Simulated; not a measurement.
Mo2CTe2:
```
CELL_PARAMETERS angstrom
      3.27106     0.00000     0.00000
     -1.63553     2.83282     0.00000
      0.00000     0.00000    39.00000
ATOMIC_POSITIONS crystal
  Te 0.00000 0.00000 0.41813
  Mo 0.66667 0.33333 0.47076
  C  0.00000 0.00000 0.50000
  Mo 0.33333 0.66667 0.52924
  Te 0.00000 0.00000 0.58187
```
Free-standing layer in the xy plane with vacuum along z and no interaction between images.

Relaxed with PBE. Special points in fractions of this cell's reciprocal vectors: Γ (0.000, 0.000, 0.000); M (0.500, 0.000, 0.000); K (0.333, 0.333, 0.000).

List the band energies nearest the Fermi level at these points for PBE with spin–orbit coupling (plane waves, PAW).

In eV from the Fermi level; about four levels below and three above (degenerate sets whole), none deeper than 8.9 eV; points with the same levels are listed once.

```
k                    below                above
-  -----------------------  -------------------
Γ  -0.44 -0.44 -0.27 -0.27  2.22 2.22 2.61 2.61
M  -1.52 -1.52 -0.87 -0.87  0.57 0.57 0.96 0.96
K  -1.50 -1.50 -1.36 -1.36  0.60 0.60 0.64 0.64
```

Space group P-3m1 (M2XT2 MXene (hcp sites)-type). The layer was typed in or built on a layer type; whether it exists free-standing was not checked. The PBE relaxation kept the symmetry of its start; its stability against distortions is not shown here. No spin polarisation was allowed. The layer is a metal in this calculation: bands cross the Fermi level away from the three points listed, so the table does not show a band gap.

Potentials: the later of the program's two PAW sets.
